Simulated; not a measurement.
K₂S (anti-fluorite, Fm-3m), r²SCAN (plane waves, PAW). The conduction-band minimum lies at Γ, with 1 equivalent valley. Second derivatives d²E/dk² of the lowest band at one valley (eV·Å²), along Cartesian directions:

| direction | d²E/dk² |
|---|---|
| [100] | 20.41 |
| [010] | 20.41 |
| [001] | 20.41 |
| [110] | 20.41 |
| [101] | 20.41 |
| [011] | 20.41 |

Q: Find the principal effective masses, the density-of-states mass and the conductivity mass.

A: Off-diagonal terms follow from H_xy = H[110] − (H_xx + H_yy)/2, and m*/mₑ = 7.620 eV·Å² over each eigenvalue: 0.37, 0.37, 0.37. One valley's DOS mass (m₁m₂m₃)^(1/3) = 0.37, conductivity mass 3/(Σ 1/mᵢ) = 0.37 mₑ.

Q: What effective density of states Nc follows at 300 K for parabolic valleys?

A: Nc = 2.509e19 × 1 × (0.37)^(3/2) ≈ 5.6e18 cm⁻³.

Q: With the computed static dielectric constant 5.69 (mean of the diagonal), estimate a hydrogenic donor's binding energy and radius.

A: E = 13.606 eV × 0.37/5.69² ≈ 160 meV; a = 0.529 Å × ε/m* ≈ 8.1 Å. Semilocal masses tend to be too small where the gap is.

Symmetry was held in the r²SCAN relaxation; of distortions, only those at the zone centre were tested.

Potentials: the later of the program's two PAW sets.
